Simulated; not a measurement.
## InCuO: competing structures

These are results of DFT PBE, scalar-relativistic, plane waves, PAW, not measurements. Settings: cutoff 420 eV, Γ-centred meshes spaced at most about 0.3 Å⁻¹, and about 0.25 Å⁻¹ or finer for metals (2π included), Gaussian smearing. No spin polarisation.

Energies over the elements count from the elements' standard structures at the same level (O₂ as a molecule), with no fitted energy shifts.

Temperature and zero-point effects are left out. Larger cells and other orderings weren't all tried, so the list isn't exhaustive. A magnetic state wasn't ruled out in cells without spin, among them Pmma. No Hubbard U is applied to the 3d shell of Cu.

Invented guesses were relaxed alike, and ends that match in structure were merged. ΔE counts from the first row. Coordination counts O atoms around Cu and In (those within 1.25 times the shortest such distance or 1.15 times the sum of covalent radii; the shortest distance is added where it is long for a bond). The ends were matched against large subsets of the Crystallography Open Database and the Materials Project, so a missing match doesn't prove that a structure is unreported.

| # | reached from | type and space group | atoms | Å³/atom | coordination | ΔE (meV/atom) | gap on mesh (eV) | in databases |
| --- | --- | --- | --- | --- | --- | --- | --- | --- |
| 1 | a relaxed cell, shaken at random and relaxed again | Pmma (No. 51) | 6 | 17.9 | In 2, Cu 2 | 0 | 0.00 | no match |
| 2 | random cell | P4/mmm (No. 123) | 3 | 17.8 | In 4 from 2.7 Å, Cu 2 | 155 | 0.00 | no match |
| 3 | DyAlGa type (P-6m2) | P-6m2 (No. 187) | 3 | 15.5 | In 6 from 3.0 Å, Cu 3 | 238 | 0.00 | no match |
| 4 | random cell | P4/mmm (No. 123) | 3 | 15.3 | In 2 from 2.6 Å, Cu 4 | 251 | 0.00 | no match |
| 5 | BaSbPt type (P-6m2) | P-6m2 (No. 187) | 3 | 16.1 | In 6 from 2.9 Å, Cu 6 from 2.9 Å | 1011 | 0.00 | no match |

The lowest: Space group Pmma (No. 51), orthorhombic, a = 6.182 Å, b = 3.614 Å, c = 4.811 Å. Around In lie 2 O at 2.30 Å and 2 In at 3.09 Å; around Cu lie 2 O at 1.85 Å; around O lie 2 Cu at 1.85 Å and 2 In at 2.30 Å. Its energy over the elements is −0.55 eV/atom. It lies below the elements, which doesn't yet make it stable against other compounds or structures. An observed structure of this formula, if there is one, may be missing.

```cif
data_structure
_symmetry_space_group_name_H-M 'Pmma'
_symmetry_Int_Tables_number 51
_cell_length_a 6.1825
_cell_length_b 3.6142
_cell_length_c 4.8112
_cell_angle_alpha 90.000
_cell_angle_beta 90.000
_cell_angle_gamma 90.000
_cell_volume 107.51
loop_
_atom_site_label
_atom_site_type_symbol
_atom_site_symmetry_multiplicity
_atom_site_Wyckoff_symbol
_atom_site_fract_x
_atom_site_fract_y
_atom_site_fract_z
_atom_site_occupancy
In1 In 2 e 0.25000 0.00000 0.00681 1
Cu1 Cu 2 d 0.00000 0.50000 0.50000 1
O1 O 2 f 0.25000 0.50000 0.71085 1
```

The second: Space group P4/mmm (No. 123), tetragonal, a = 3.826 Å, c = 3.647 Å. In is surrounded by 4 O at 2.71 Å; Cu has 2 O at 1.82 Å; O is surrounded by 2 Cu at 1.82 Å and 4 In at 2.71 Å. Counting O atoms around Cu and In, the first has In 2, Cu 2 and the second has In 4 from 2.7 Å, Cu 2. Shaken at random and relaxed again, row 2 falls into row 1, 155 meV/atom lower, so it is a saddle point or a shallow minimum. Shaken at random and relaxed again, row 4 falls into row 1, 251 meV/atom lower, so it is a saddle point or a shallow minimum. Cells without such a test can be saddle points. Some candidate types were left out of the draw beforehand, so a known form may be missing.
